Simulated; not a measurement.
## Na2SnCl6, a known structure type with other elements, at an estimated volume

```
Sn Na Cl
1.0
     0.00000    4.83870    4.83870
     4.83870    0.00000    4.83870
     4.83870    4.83870    0.00000
Sn Na Cl
1 2 6
Direct
  0.00000 0.00000 0.00000
  0.25000 0.25000 0.25000
  0.75000 0.75000 0.75000
  0.75500 0.24500 0.24500
  0.24500 0.75500 0.24500
  0.24500 0.75500 0.75500
  0.75500 0.24500 0.75500
  0.24500 0.24500 0.75500
  0.75500 0.75500 0.24500
```

Method: PBE, no spin polarisation; PAW, plane waves to 420 eV, 5×5×5 Γ-centred mesh, fermi-dirac occupations (width 0.1 eV), atoms fixed.

- Charges: Bader charges in e: Na +0.92, Sn +2.06, Cl -0.65. In the mean Sn gives up most and Cl takes most.
- Contacts: Sn–Cl at 2.37 Å: least valence density 0.56 e/Å³ and ELF 0.36 there. Na–Cl at 3.42 Å: least valence density 0.02 e/Å³ and ELF 0.01 there, so no covalent bond. These are pseudo-fields; inside the PAW spheres they differ from the all-electron ones.
- Formation energy: -1.26 eV an atom against the elements' usual phases (free molecules for gases, crystals otherwise, with no correction for O₂ or N₂), so it is bound against them; other compounds may still compete. Relaxing would lower it.
- Electronic structure: The gap is 2.86 eV, direct at the points sampled.

Origin: a known structure type with other elements, at an estimated volume, so it need not be a known compound. Caveats: no spin-orbit coupling, which can shift this gap by tenths of an eV.

The run behind this (9 atoms in its input) took 53 s of wall time on one thread (processor not recorded). The program was a development build.
